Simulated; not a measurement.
## AcAs (zincblende structure)

Level of theory: DFT, PBE, scalar-relativistic, no spin polarisation; plane waves to 600 eV with PAW datasets, 8×8×8 k-mesh, Gaussian smearing of 0.05 eV. The datasets are the program's generated set soft_2.

```yaml
crystal:
  lattice:
    - [0.00000, 3.52635, 3.52635]
    - [3.52635, 0.00000, 3.52635]
    - [3.52635, 3.52635, 0.00000]
  atoms:
    - { symbol: Ac, position: [0.00000, 0.00000, 0.00000] }
    - { symbol: As, position: [0.25000, 0.25000, 0.25000] }
```

The structure was built from a prototype; whether the compound forms in it isn't claimed.

The cell is relaxed to zero pressure at this level.

Path: Γ–X–U | K–Γ–L–W–X, with Γ = (0.000, 0.000, 0.000), X = (-0.500, -0.500, 0.000), U = (-0.375, -0.375, 0.250), K = (-0.375, 0.000, 0.375), L = (0.000, 0.000, 0.500), W = (-0.500, -0.250, 0.250) in reciprocal vectors of the calculation's cell.

Question: Is it a metal or an insulator, and if it has a gap, where are the band edges on this path?

Answer: An insulator with a gap of 1.09 eV on the path, the valence band topping at W and the conduction band bottoming at Γ; the smallest direct gap is 1.48 eV.

Bands as a text map, energy in eV from the Fermi level (dashes), each leg drawn with the same width:
```
  2.86 |  ***        **** *           ******            
  2.57 |**    *    ******  *******  **   ****           
  2.29 |   *   ****      * * *    *******    ***********
  2.00 |  *               ***      *     *              
  1.71 |                    *             *             
  1.43 |  **             *        *        *            
  1.14 |    *  *        *    *              **         *
  0.86 | *   ** ********         *            ********* 
  0.57 |*                     ***                       
  0.29 |                                                
  0.00 |------------------------------------------------
 -0.29 |                                                
 -0.57 |      *******                        ***********
 -0.86 |     *     ******                  **      **   
 -1.14 |    *         *****              **       *     
 -1.43 |  **             ****     ************  **      
 -1.71 |**               *   *****    ****** ***        
 -2.00 |  *             * ****    ****      *   **      
 -2.29 |   *       *****                          **    
 -2.57 |    *******                                 ****
 -2.86 |                                                
 -3.14 |                                                
 -3.43 |                                                
 -3.71 |                                                
 -4.00 |                                                
 -4.29 |                                                
 -4.57 |                                                
 -4.86 |                                                
        Γ      X      UK       Γ       L       W       X
```

Formal charges Ac³⁺, As³⁻ balance and leave closed shells on every ion, so a band insulator is expected, and the gap is 1.09 eV.

Within 0.6 eV of the edges the projected states are 70 % As 4p at the top of the valence band and 81 % Ac 6d at the bottom of the conduction band. The valence edge mixes anion p with metal states, so the bond is partly covalent and the gap isn't a plain transfer from As to Ac.

Kohn–Sham gaps of semilocal functionals lie under measured ones, often by a third or more. These numbers lack spin–orbit coupling.

A run of the PBE single point behind this (2 atoms in its input) took 24 s of wall time on 2 threads of Arm Neoverse V1. The command was `dft run input.yaml --threads 2 --pin off --max-ram 3072MiB --backend cpu --events-out ev --progress --plain --runs-dir out`. The host was shared, so the time is rough. The program was a development build.
